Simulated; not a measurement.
Screening note. Gaps differ from one level of theory to the next, and quantities that depend exponentially on the gap inherit the difference many times over.

3C-SiC is included as a familiar case. T = 300 K, k_BT = 0.02585 eV. HSE06 is the comparison here, not the truth.

Methods, by column: the r²SCAN gap: r²SCAN, on the r²SCAN cell; the HSE06 gap: HSE06, on the r²SCAN cell. The D4 dispersion term is added in values of the rows SiS2.

Runs started from generated or typed cells of the structure named: 3C-SiC; SiS2. No claim is made that these are known or stable phases: CsSnI3 (P4/mbm, tP10). Spin–orbit coupling is left out unless named; in separate runs it moves the gap by CsSnI3 (P4/mbm, tP10) −0.26 eV (r²SCAN); it moves the gap of CsCaF3 by under 0.05 eV.

| crystal | r²SCAN gap (eV) | HSE06 gap (eV) |
|---|---|---|
| 3C-SiC, reference | 1.71 | 2.23 |
| CsSnI3 (P4/mbm, tP10) | 0.61 | 0.80 |
| SiS2 (Ibam) | 3.16 | 3.87 |
| CsCaF3 (cubic perovskite) | 8.05 | 9.24 |

Working rules: opening = HSE06 − r²SCAN; ratio = HSE06/r²SCAN; n_i ∝ exp(−E_g/2k_BT), so decades = opening/(2k_BT ln 10); edge shift = 1239.8 nm × (1/first gap − 1/last gap).

Q: Compute gap opening, ratio, change in n_i and edge shift for CsCaF3, showing the steps.

A: 
- gap opening: 9.24 − 8.05 = 1.190 eV
- ratio: 9.24/8.05 = 1.15
- change in n_i: 1.190/(2 × 0.02585 × 2.3026) = 10.0 decades
- edge shift: 1239.8/8.05 − 1239.8/9.24 = 19.8 nm

Q: Rank all rows by gap opening, highest first.

A: The same steps for every row:

| crystal | opening (eV) | ratio | change in n_i (decades) | edge shift (nm) |
|---|---|---|---|---|
| 3C-SiC, reference | 0.520 | 1.30 | 4.4 | 169 |
| CsSnI3 (P4/mbm, tP10) | 0.190 | 1.31 | 1.6 | 483 |
| SiS2 (Ibam) | 0.710 | 1.22 | 6.0 | 72.0 |
| CsCaF3 (cubic perovskite) | 1.190 | 1.15 | 10.0 | 19.8 |

By gap opening (highest first): CsCaF3 (1.190 ± 0.099), SiS2 (0.710 ± 0.099), 3C-SiC (0.520 ± 0.099), CsSnI3 (P4/mbm, tP10) (0.190 ± 0.099). The ± follows from allowances picked for this note (r²SCAN gap 0.07 eV, HSE06 gap 0.07 eV), carried to first order and added in quadrature; ≈ joins neighbours closer than their two ± added in quadrature.

All gaps of a row belong to one cell; the dearer levels use coarser meshes. Where several phases of a formula are at hand, those over 0.1 eV/atom above the lowest were not drawn (by r²SCAN where it compared them, else by the largest value; a layered or molecular lowest phase counts only with a dispersion term); other phases could lie lower still. Crystals of Pb, Bi, Tl or Hg, those whose gap spin–orbit coupling moves by over 0.3 eV, and those of Te, I or Sb with no such test at hand were not drawn. Rows were sampled with a lean to familiar crystals, related or not, whatever their agreement with measurement; tables with many equal figures were not kept. Limits of the draw: first gap over 0.2 eV; no magnets, V to Ni, Ru, Rh, Os or Ir; no unfamiliar magnets, and cubic perovskites only if shown or known to be stable. As a rule kept out of such tables: 4f compounds, open-shell compounds run without a Hubbard term, cells found unstable in the tests at hand, cells close to a higher symmetry, and runs set to a pressure or over 12 % in volume from the crystal's fullest run.
